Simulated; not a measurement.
The cell below belongs to a search over invented structures; it isn't taken from experiment.

Input and command of a plane-wave DFT calculation:

```yaml
crystal:
  lattice:
    - [4.9519348247, 0.0, 0.0]
    - [-2.4759674124, 4.2885013561, 0.0]
    - [0.0, 0.0, 3.3041719865]
  atoms:
    - { symbol: W, position: [0.3333333333, 0.6666666667, 0.6424134394] }
    - { symbol: W, position: [0.6666666667, 0.3333333333, 0.6424134394] }
    - { symbol: O, position: [0.5, 0.0, 0.2056950056] }
    - { symbol: O, position: [0.0, 0.5, 0.2056950056] }
    - { symbol: O, position: [0.5, 0.5, 0.2056950056] }
    - { symbol: O, position: [0.0, 0.0, 0.4774456183], spin: 0.22 }
    - { symbol: O, position: [0.0, 0.0, 0.1015947462], spin: 0.22 }
basis:
  ecutwfc: 420
kpoints:
  mp_grid: { grid: [12, 12, 12] }
hamiltonian:
  xc: pbe
scf:
  occupations: { method: gaussian, width: 0.1 }
output:
  forces: true
  stress: true
  eigenvalues: true
  populations: true
magnetization:
  spin_polarized: true
relax:
  adjacent_minimum: "off"
  f_tol: 0.01
  max_steps: 80
  cell: { stress_tol: 0.05 }
```

```bash
dft run input.yaml --threads 1 --pin off --max-ram 2560MiB --backend cpu --events-out ev --progress --plain --runs-dir out
```

Processor: Arm Neoverse N1, 1 thread, on a host shared with other jobs.

Q: How long does it run, and how much memory does it take?

A: About 22 min, peak memory 0.75 GiB. It solves 37 bands at 133 k points (after reduction by symmetry) with about 1385 plane waves (on the last cell), in 63 SCF iterations over 8 ionic steps.
